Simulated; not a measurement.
CrO₂:
```cif
data_Cr2O4
_chemical_formula_sum 'Cr2 O4'
_space_group_name_H-M_alt 'P 1'
_space_group_IT_number 1
_cell_length_a 4.44420
_cell_length_b 4.44420
_cell_length_c 2.92159
_cell_angle_alpha 90.000
_cell_angle_beta 90.000
_cell_angle_gamma 90.000
loop_
_space_group_symop_operation_xyz
  'x, y, z'
loop_
_atom_site_label
_atom_site_type_symbol
_atom_site_fract_x
_atom_site_fract_y
_atom_site_fract_z
_atom_site_occupancy
Cr1 Cr 0.00000 0.00000 0.00000 1
Cr2 Cr 0.50000 0.50000 0.50000 1
O1 O 0.30366 0.30366 0.00000 1
O2 O 0.19634 0.80366 0.50000 1
O3 O 0.69634 0.69634 0.00000 1
O4 O 0.80366 0.19634 0.50000 1
```
The run is spin-polarised.

This is the PBE-relaxed structure.

Task: All from the unnamed program at the PBE level (PAW), unless another level is named. Estimate the magnetic order.

Result: ferromagnetic.

Space group P4_2/mnm (rutile). The PBE relaxation kept the symmetry of its start. The final state is ferromagnetic, chosen from 5 collinear starts compared on coarse meshes (ties went to the first, and starts can fall back to one state), not a proven ground state. Textbook magnetic order: ferromagnetic. No Hubbard U is applied.

Potentials: the later of the program's two PAW sets.
